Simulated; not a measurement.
Y2C (anti-CdI2 type, P-3m1) at seven volumes, PBEsol (plane waves, PAW), shape and atoms relaxed at each. One row is withheld.

```json
[
 {"V (Å³/atom)": "20.430", "P (GPa)": "?"},
 {"V (Å³/atom)": "21.104", "P (GPa)": "3.94"},
 {"V (Å³/atom)": "21.777", "P (GPa)": "1.81"},
 {"V (Å³/atom)": "22.451", "P (GPa)": "0.00"},
 {"V (Å³/atom)": "23.124", "P (GPa)": "-1.57"},
 {"V (Å³/atom)": "23.798", "P (GPa)": "-2.83"},
 {"V (Å³/atom)": "24.471", "P (GPa)": "-3.88"}
]
```

Fit the shown pressures and predict the withheld one.

P = (3/2)B₀(x^(7/2) − x^(5/2))[1 + (3/4)(B′ − 4)(x − 1)] with x = (V₀/V)^(2/3). Least squares on the six rows gives V₀ = 22.443 Å³/atom, B₀ = 55.4 GPa, B′ = 4.81. At V = 20.430, x = 1.0647 and P = 6.53 GPa. The run itself gave 6.37 GPa.

The cell is a constructed one: a structure type filled with these elements; neither database checked (COD, Materials Project) lists it. COD files the formula under space group No. 166, so this cell is another polymorph or a model. Whether it is the stable phase at ambient conditions was not checked. The cell was relaxed with PBEsol under the symmetry of its start; of distortions, only those at the zone centre were tested. The run is not spin-polarised.

Potentials: the earlier of the program's two PAW sets. The files were generated under PBE; for other functionals the program regenerates the frozen cores, and for LDA and PBEsol the local potential too.
